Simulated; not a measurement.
**Relaxing CaMg**

Theory: DFT PBE, scalar-relativistic, plane waves, PAW. Run with 420 eV cutoff, 15×15×15 k-mesh, Gaussian smearing of 0.10 eV, no spin polarisation.

What was changed in SrCa: Sr → Mg on all its sites, cell and atoms relaxed.

Input:

```yaml
crystal:
  lattice:
    - [1.8345929084, 1.0592027095, 5.9566295041]
    - [-1.8345929084, 1.0592027095, 5.9566295041]
    - [0.0, -2.1184054191, 5.9566295041]
  atoms:
    - { symbol: Mg, position: [0.5, 0.5, 0.5] }
    - { symbol: Ca, position: [0.0, 0.0, 0.0] }
basis:
  ecutwfc: 420
kpoints:
  mp_grid: { grid: [15, 15, 15] }
hamiltonian:
  xc: pbe
scf:
  occupations: { method: gaussian, width: 0.1 }
output:
  forces: true
  stress: true
  eigenvalues: true
relax:
  adjacent_minimum: "off"
  f_tol: 0.01
  max_steps: 60
  cell: { stress_tol: 0.1 }
```

F is the free energy. Steps run on the plane waves of an earlier cell, but the last one, and at times one on the way, on a freshly chosen basis, so a repeated geometry can differ a little in energy.

Steps:

| step | F − F(1) (eV) | largest force component (eV/Å) | V (Å³/atom) | P (GPa) |
| --- | --- | --- | --- | --- |
| 1 | 0.0000 | 0.000 | 34.725 | -1.22 |
| 2 | -0.0332 | 0.000 | 33.628 | -0.57 |
| 3 | -0.0462 | 0.000 | 32.485 | 0.31 |
| 4 | -0.0470 | 0.000 | 32.764 | 0.12 |
| 5 | -0.0473 | 0.000 | 32.976 | 0.00 |
| 6 | -0.0472 | 0.000 | 32.976 | 0.00 |

Relaxed structure:

```yaml
crystal:
  lattice:
    - [1.85660, 1.07191, 5.52338]
    - [-1.85660, 1.07191, 5.52338]
    - [0.00000, -2.14381, 5.52338]
  atoms:
    - { symbol: Mg, position: [0.50000, 0.50000, 0.50000] }
    - { symbol: Ca, position: [0.00000, 0.00000, 0.00000] }
```

The structure is trigonal, space group R-3m (No. 166). Conventional cell: a = 3.713 Å, b = 3.713 Å, c = 16.570 Å, α = 90.00°, β = 90.00°, γ = 120.00°. Mg (site symmetry -3m) is surrounded by 6 Ca at 3.50 Å and 6 Mg at 3.71 Å. Ca (site symmetry -3m) has 6 Mg at 3.50 Å and 6 Ca at 3.71 Å as nearest neighbours.

The run converged. The run took roughly 50 core-seconds.